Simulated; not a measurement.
Crystals of one structure type (fluorite), relaxed and computed with an electronic-structure code at the PBE level (PAW).

```tsv
crystal	a (Å)	ΔH_f (eV/atom)	B₀ by P(V) fit (GPa)
GeS2	6.219	0.43	56.9
GeSe2	(withheld)	(withheld)	(withheld)
YGe2	6.761	-0.12	52.2
ZrGe2	6.480	0.05	75.3
HfGe2	6.452	0.12	76.8
TaGe2	6.275	0.47	98.1
```

Problem. Complete the blanks.

Solution. 
- GeSe2, a (Å): 6.602
- GeSe2, ΔH_f (eV/atom): 0.27
- GeSe2, B₀ by P(V) fit (GPa): 50.4

Constructed cells (a structure type filled with these elements, in neither database checked): GeS2, fluorite; GeSe2, fluorite; YGe2, fluorite; ZrGe2, fluorite; HfGe2, fluorite; TaGe2, fluorite. All cells were relaxed under the symmetry of their starts (and spin orders); stability against distortions was not tested throughout. Rows with no word on spin ran without spin polarisation. Scalar-relativistic: spin–orbit coupling is off unless named, which matters more the heavier the elements.

Potentials: the later of the program's two PAW sets.

Formation energies count from the lowest solids of the elements computed at the same level, not from gases.
